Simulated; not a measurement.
BP with Cd replacing B: gradients before and after relaxing the atoms

Start: a supercell of BP (zinc blende type, F-43m) built from a structure deposited in the COD, with all atoms left at the host's positions.

Space group F-43m (No. 216); a = 13.6140 Å.

```csv
site,Wyckoff,site symmetry,x,y,z
Cd,4a,-43m,0.0000,0.0000,0.0000
B2,48h,..m,0.1667,0.0000,0.1667
B5,16e,.3m,0.3333,0.8333,0.1667
B9,16e,.3m,0.6667,0.6667,0.3333
B15,24f,2.mm,0.5000,0.6667,0.5000
P28,16e,.3m,0.0833,0.9167,0.0833
P29,24g,2.mm,0.2500,0.9167,0.2500
P33,48h,..m,0.5833,0.7500,0.4167
P41,16e,.3m,0.4167,0.5833,0.4167
P54,4c,-43m,0.7500,0.2500,0.7500
```

One atom of each set is listed; the run and its k-mesh use a cell of 54 atoms with edges of 9.63, 9.63, 9.63 Å.

Computed with an electronic-structure code: DFT, PBE, plane waves and PAW, scalar-relativistic, 420 eV cutoff, Γ-centred 3×3×3 k-points, Fermi–Dirac smearing 0.01 eV, cell charge -1.

The largest force at the start is 12 eV/Å. Relaxing the ions at fixed cell moves them by 0.313 Å at most (atom 28, P) and 0.088 Å rms.

```
site  moved (Å)             first shell before              first shell after  V_zz before (10²¹ V/m²)  η before
  Cd      0.000                  4 P at 1.97 Å                  4 P at 2.28 Å                     0.00         –
  B2      0.047                  4 P at 1.97 Å             4 P at 1.91–1.97 Å                    -0.21      0.58
  B5      0.001                  4 P at 1.97 Å             4 P at 1.96–1.98 Å                    0.054      0.00
  B9      0.004                  4 P at 1.97 Å                  4 P at 1.97 Å                    0.033      0.00
 P28      0.313  1 Cd at 1.97 Å, 3 B at 1.97 Å  3 B at 1.91 Å, 1 Cd at 2.28 Å                    -7.74      0.00
 P29      0.021                  4 B at 1.97 Å             4 B at 1.91–1.98 Å                     0.68      0.93
 P33      0.005                  4 B at 1.97 Å                  4 B at 1.97 Å                     0.40      0.79
 P41      0.001                  4 B at 1.97 Å             4 B at 1.96–1.97 Å                    -0.19      0.00
```

Q: How do the gradients change?

A: 

```
site  V_zz after  η after  change of V_zz
  Cd        0.00        –            0.00
  B2       -0.39     0.46           -0.18
  B5      <0.005        –           -0.05
  B9       0.032     0.00            0.00
 P28       -6.72     0.00           +1.02
 P29        1.65     0.71           +0.97
 P33       -0.20     0.97               –
 P41       -0.29     0.00           -0.10
```

The largest change of V_zz along a kept axis is on P28, from -7.74 to -6.72. In per cent, |V_zz| changes by -13 to +142 on P (all sites that start above 0.5). Where |V_zz| stays above 0.1 and the axes keep their order, η moves most on P29, from 0.93 to 0.71. On P33 the largest principal value lies along another axis in the second run, so the two V_zz can't be compared directly. Other sites with |V_zz| of 0.02 or less aren't listed.

The defect repeats with the cell of 54 atoms, so it feels its images: sites between two images don't show the values beside a lone defect, and zeros or small values of η there can come from the images' arrangement. A uniform background compensates the cell's charge. Without spin–orbit coupling (the program notes it for Cd) the gradients can shift by some per cent, and by up to a factor of two, as the program warns.
Before: With a gap of 0.8 eV on this mesh, small gradients can still move by 0.1 × 10²¹ V/m² or more as the k-mesh gets denser. The cell keeps the host's lattice, where the PBE pressure is 10 GPa (in a charged cell this depends on the convention for the mean potential). The neighbours have not yet relaxed around the defect (largest force 12 eV/Å), so the values at and beside it are those of a strained start, not of the defect in a real crystal.
After: The relaxation keeps the site symmetry -43m of the start, so the impurity can't leave its site; a start off the site could end lower. With a gap of 0.5 eV on this mesh, small gradients can still move by 0.1 × 10²¹ V/m² or more as the k-mesh gets denser. The cell keeps the host's lattice, where the PBE pressure is 6 GPa (in a charged cell this depends on the convention for the mean potential).

Of two timed runs behind this (inputs of 54 atoms), the shorter needed 73 s of wall time and the longer 3.5 min, on one thread of Arm Neoverse V2. Launch command: `dft run input.yaml --threads 1 --pin off --max-ram 3072MiB --backend cpu --events-out ev --progress --plain --runs-dir out`. The machines were shared with other jobs. The program was a development build.
